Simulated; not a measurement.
## Na4ICl3: a first pass over candidate cells

Theory: DFT PBE, scalar-relativistic, plane waves, PAW. The screen uses 420 eV, coarse Γ-centred meshes (up to 0.6 Å⁻¹ on the start cell), Gaussian smearing of 0.15 eV, tolerances of 0.08 eV/Å and 0.8 GPa and 16 steps at most, with the symmetry of each start kept. No spin polarisation. Energies are free energies per atom, good to about 0.1 eV/atom between metallic cells, end volumes are rough, and groups of ends are read at 0.1 Å.

The candidates are structure types from databases with the species swapped and random cells on Wyckoff sites, with guessed sizes. Not shown: 1 further candidate, unfinished, in doubt or set aside.

```tsv
#	made from	sites	V start (Å³/atom)
1	Pb4Se3S cell (P4/mmm)	Na 2g, 1c, 1d; I 1b; Cl 2h, 1a	26.5
2	random sites (Immm)	Na 8m; I 2a; Cl 2d, 4i	28.0
3	random sites (Amm2)	Na 4c, 4c; I 2b; Cl 4c, 2a	28.0
4	random sites (Immm)	Na 8n; I 2d; Cl 4e, 2b	27.7
5	random sites (C2/m)	Na 8j; I 2c; Cl 4i, 2a	29.5
6	random sites (P4mm)	Na 4f; I 1a; Cl 1b, 1b, 1b	32.3
7	random sites (P-3m1)	Na 2d, 2c; I 1a; Cl 2d, 1b	25.8
8	Li3VS4 cell (P-43m)	Na 4e; I 1a; Cl 3d	35.6
9	random sites (Pm-3m)	Na 3d, 1a; I 1b; Cl 3c	30.2
10	random sites (P6/mmm)	Na 2c, 2e; I 1a; Cl 1b, 2d	28.7
11	Al4Ni3Pt cell (P4/mmm)	Na 2g, 2g; I 1c; Cl 2h, 1d	24.9
12	random sites (P6/mmm)	Na 3f, 1a; I 1b; Cl 3g	27.5
13	random sites (Cmmm)	Na 8m; I 2d; Cl 4j, 2a	28.5
14	CaPb3Se4 cell (Cmmm)	Na 4i, 4h; I 2b; Cl 4f, 2a	26.7
15	random sites (Cmmm)	Na 8o; I 2b; Cl 4g, 2c	30.0
16	random sites (P4mm)	Na 4f; I 1a; Cl 1b, 1b, 1a	28.8
17	random sites (Fmmm)	Na 8i, 8h; I 4a; Cl 4b, 8f	29.9
18	Mn3B4W cell (Pm)	Na 1a, 1a, 1b, 1b; I 1a; Cl 1a, 1b, 1b	22.3
19	Ce4GeS3 cell (I4/mmm)	Na 4c, 4e; I 2a; Cl 2b, 4d	25.9
20	random sites (P4mm)	Na 4d; I 1a; Cl 1b, 2c	31.7
21	Mg4Te3Se cell (P-4m2)	Na 2g, 2g; I 1d; Cl 2f, 1a	34.0
22	random sites (F-43m)	Na 16e; I 4c; Cl 4a, 4b, 4d	27.3
23	VAg3O4 cell (I-42m)	Na 8i; I 2a; Cl 4d, 2b	28.9
24	random sites (I4/mmm)	Na 8i; I 2a; Cl 2b, 4c	27.9
25	BaMg4Si3 cell (P4/mmm)	Na 4i; I 1a; Cl 1b, 2h	32.4
```

Problem. Which candidates end lowest after the short relaxation, and how do the others rank?

Solution. The lowest end has space group Cmmm (No. 65) and 26.4 Å³/atom; only candidate 14 reaches it. The lowest start before relaxing, candidate 19, ends close behind. 8 other ends lie within 0.1 eV/atom of it, so the top isn't resolved yet.

| # | E start (eV/atom) | E end (eV/atom) | end group | V end (Å³/atom) | finished | same end as |
| --- | --- | --- | --- | --- | --- | --- |
| 14 | 0.04 | 0.00 | Cmmm | 26.4 | yes | - |
| 18 | 0.44 | 0.00 | Pmm2 | 26.4 | yes | - |
| 19 | 0.01 | 0.00 | I4/mmm | 26.3 | yes | - |
| 1 | 0.03 | 0.01 | P4/mmm | 26.7 | yes | - |
| 23 | 1.14 | 0.03 | I-42m | 34.5 | yes | - |
| 21 | 0.15 | 0.04 | P-4m2 | 34.0 | yes | - |
| 20 | 0.89 | 0.07 | P4mm | 32.9 | yes | - |
| 25 | 0.60 | 0.08 | P4/mmm | 28.3 | yes | - |
| 5 | 2.07 | 0.10 | C2/m | 29.9 | yes | - |
| 7 | 0.50 | 0.12 | P-3m1 | 30.3 | yes | - |
| 17 | 1.10 | 0.18 | Fmmm | 29.5 | yes | - |
| 11 | 0.19 | 0.19 | P4/mmm | 25.2 | yes | - |
| 3 | 7.49 | 0.34 | Amm2 | 27.7 | stopped early | - |
| 13 | 2.34 | 0.40 | Cmmm | 38.6 | yes | - |
| 8 | 0.79 | 0.41 | P-43m | 49.9 | yes | - |
| 2 | 4.06 | 0.47 | Immm | 49.0 | yes | - |
| 22 | 1.32 | 0.49 | F-43m | 46.1 | yes | - |
| 24 | 3.26 | 0.58 | I4/mmm | 56.4 | yes | - |
| 15 | 3.54 | 0.66 | Cmmm | 43.2 | stopped early | - |
| 16 | 2.66 | 0.76 | P4mm | 39.5 | stopped early | - |
| 12 | 2.43 | 0.76 | P6/mmm | 29.5 | stopped early | - |
| 4 | 4.97 | 0.77 | Immm | 36.7 | stopped early | - |
| 6 | 4.38 | 0.89 | P4/mmm | 56.9 | yes | - |
| 9 | 1.03 | 1.02 | Pm-3m | 31.1 | yes | - |
| 10 | 1.82 | 1.18 | P6/mmm | 44.6 | yes | - |

Energies count from the lowest end; groups are read at 0.1 Å. Cells stopped early, at the step cap or the time limit, are upper bounds. Ends are matched loosely, so a merged end can be a slightly distorted copy, and ends listed apart can be strained forms of one structure.

These runs have no spin–orbit coupling, which can matter for I. The runs shown took about 49 CPU minutes on AMD EPYC (Zen 3), a shared host. Some candidate types were left out of the draw beforehand, so a known form may be missing.
